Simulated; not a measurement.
# Profile along the Au–Au line in Au (hcp, Mg type)

Au (hcp, Mg type)

```xyz
2
Lattice="2.8370 0.0000 0.0000 -1.4185 2.4569 0.0000 0.0000 0.0000 4.7620" Properties=species:S:1:pos:R:3 pbc="T T T"
Au     0.0000     1.6379     1.1905
Au     1.4185     0.8190     3.5715
```

Fields along a shortest Au–Au line of a (1 -1 0 0) plane (2.84 Å), from Au to Au, interpolated on the slice's grid (step about 0.1 Å). Method: LDA (plane waves to 420 eV, PAW, scalar-relativistic). k mesh 19×19×10. Inside the PAW spheres the values are not all-electron values, and peaks at nuclei hang on which shells count as valence. Au was relaxed with its symmetry unable to fall. Spin-orbit coupling is left out, though Au is heavy. The relaxation of Au began in Cmcm and ended in this group. This is one of several known forms of Au; the measured ambient cells at hand have space group No. 225.

```csv
distance from Au (Å),valence electron density (e/Å³),electron localisation function
0.00,15.06,x
0.14,14.08,x
0.28,11.79,x
0.43,8.93,x
0.57,6.11,0.56
0.71,3.68,0.51
0.85,1.75,0.43
0.99,0.84,0.34
1.14,0.50,0.26
1.28,0.36,0.23
1.42,0.32,0.22
1.56,0.36,0.23
1.70,0.50,0.26
1.85,0.84,0.34
1.99,1.75,0.43
2.13,3.68,0.51
2.27,6.11,0.56
2.41,8.93,x
2.56,11.79,x
2.70,14.08,x
2.84,15.06,x
```

x: too close to a nucleus for the ELF to mean much.

Density on the Au–Au line (2.84 Å) at its midpoint: 0.32 e/Å³. ELF at that point: 0.2.
